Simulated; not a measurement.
# Putting Li into SnF4

The calculation used DFT PBE+D3(BJ), scalar-relativistic, plane waves, PAW.

Cutoff 420 eV; k points 6×6×6 on the computed 5-atom cell (Γ-centred); Gaussian smearing, width 0.02 eV; no spin polarisation for the host; each changed cell takes a mesh and smearing chosen by its own gap and starts from the host's moments or customary ones, or runs without spin. Cells and atoms are relaxed to the nearest stationary point that keeps the symmetry of their start (forces under 0.02 to 0.04 eV/Å, stress under 0.1 to 0.2 GPa); energies are at zero smearing, without zero-point or thermal terms.

Relaxed host (gap on the mesh 3.22 eV):

```
CELL_PARAMETERS angstrom
-2.06889 2.06889 4.06715
2.06889 -2.06889 4.06715
2.06889 2.06889 -4.06715
ATOMIC_POSITIONS crystal
Sn 0.00000 0.00000 0.00000
F 0.23382 0.23382 0.00000
F 0.76618 0.76618 0.00000
F 0.50000 0.00000 0.50000
F 0.00000 0.50000 0.50000
```

Cases: (1) 2 Li in a 1×1×1 repeat of the cell, at (0.250 0.750 0.500), (0.750 0.250 0.500) in fractions of that repeat, 2.03 Å from the nearest atom of the relaxed host.

Give the energy per Li taken from Li metal (negative: uptake is favourable), the mean voltage, the swelling and the final surroundings.

```json
{"case": "1", "formula": "Li2SnF4", "energy per Li (eV)": "-2.59", "mean voltage (V)": "2.59", "ΔV (%)": "+38.4", "principal strains (%)": "+13.8 +10.3 +10.3", "nearest host atoms of the first Li": "6 (F) from 2.28 Å", "gap (eV)": "2.32"}
```

Each ion keeps what symmetry its start has, so a lower place off a symmetric site can be missed, above all for H.

Voltages count 1 electron per Li and hold for the ions inside the host, not for its break-up into other phases.

Relaxed structure of case 1:

```
Sn F Li
1.0
    -2.28133    2.28133    4.62792
     2.28133   -2.28133    4.62792
     2.28133    2.28133   -4.62792
Sn F Li
1 4 2
Direct
  0.00000 0.00000 0.00000
  0.25600 0.25600 0.00000
  0.74400 0.74400 0.00000
  0.50000 0.00000 0.50000
  0.00000 0.50000 0.50000
  0.25000 0.75000 0.50000
  0.75000 0.25000 0.50000
```

In Li2SnF4 a bond of the host changes by more than 0.6 Å or the volume by a third: the framework has rearranged or swollen or shrunk strongly, and the figure may no longer describe a topotactic step.

Cost: 3 runs of about 0.38 core-minutes in all, on AMD EPYC 9R45 (Zen 5) (shared hosts).